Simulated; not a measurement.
**CaO with Sb replacing Ca: do the settings matter for the field gradients?**

Cell: a supercell of CaO (rock salt type, Fm-3m) built from a COD entry, with all atoms left at the host's positions.

Space group Fm-3m (No. 225); a = 14.4390 Å.

| site | Wyckoff | site symmetry | x | y | z |
| --- | --- | --- | --- | --- | --- |
| Sb | 4a | m-3m | 0.0000 | 0.0000 | 0.0000 |
| Ca2 | 48h | m.m2 | 0.1667 | 0.1667 | 0.0000 |
| Ca5 | 32f | .3m | 0.3333 | 0.1667 | 0.1667 |
| Ca15 | 24e | 4m.m | 0.5000 | 0.5000 | 0.3333 |
| O28 | 32f | .3m | 0.1667 | 0.1667 | 0.1667 |
| O30 | 24e | 4m.m | 0.5000 | 0.5000 | 0.1667 |
| O32 | 48i | m.m2 | 0.5000 | 0.3333 | 0.3333 |
| O41 | 4b | m-3m | 0.5000 | 0.5000 | 0.5000 |

One atom of each set is listed; the run and its k-mesh use a cell of 54 atoms with edges of 10.21, 10.21, 10.21 Å.

Reference run. All values are calculated (DFT, PBE, plane waves and PAW, scalar-relativistic, 420 eV cutoff, Γ-centred 2×2×2 k-points, Fermi–Dirac smearing 0.01 eV, cell charge +1), not measured.

(1) The input is changed as follows: `scf.eigensolver.kind`: not typed → davidson; `basis.precision`: not typed → f64; `scf.occupations.method`: fermi_dirac → cold; `scf.occupations.width`: 0.01 → 0.005. What happens to V_zz (10²¹ V/m²) and η?

Results:

(1) 

| site | V_zz reference | η reference | V_zz changed | η changed |
| --- | --- | --- | --- | --- |
| Sb | 0.00 | – | 0.00 | – |
| Ca2 | -0.51 | 0.41 | -0.51 | 0.41 |
| Ca15 | 0.86 | 0.00 | 0.86 | 0.00 |
| O28 | 0.17 | 0.00 | 0.17 | 0.00 |
| O30 | 4.29 | 0.00 | 4.29 | 0.00 |
| O32 | 0.27 | 0.44 | 0.27 | 0.44 |

All printed values agree. Other sites with |V_zz| of 0.02 or less aren't listed. The gap of 3.2 eV is far wider than the smearing, so the levels stay full or empty whatever the smearing's form; with a small gap this would fail. SCF iterations: 7 and 7.

On the reference run: The defect repeats with the cell of 54 atoms, so it feels its images: sites between two images don't show the values beside a lone defect, and zeros or small values of η there can come from the images' arrangement. A uniform background compensates the cell's charge. Without spin–orbit coupling (the program notes it for Sb) the gradients can shift by some per cent, and by up to a factor of two, as the program warns. The neighbours have not yet relaxed around the defect (largest force 0.48 eV/Å), so a real crystal will differ.

Cost: of two timed runs behind this (inputs of 54 atoms), the shorter took 71 s of wall time and the longer 1.7 min, on one thread of Intel Xeon Platinum 8259CL (Skylake/Cascade Lake). Launch command: `dft run input.yaml --threads 1 --pin off --max-ram 3072MiB --backend cpu --events-out ev --progress --plain --runs-dir out`. The machines were shared, so the times are rough. The program was a development build.
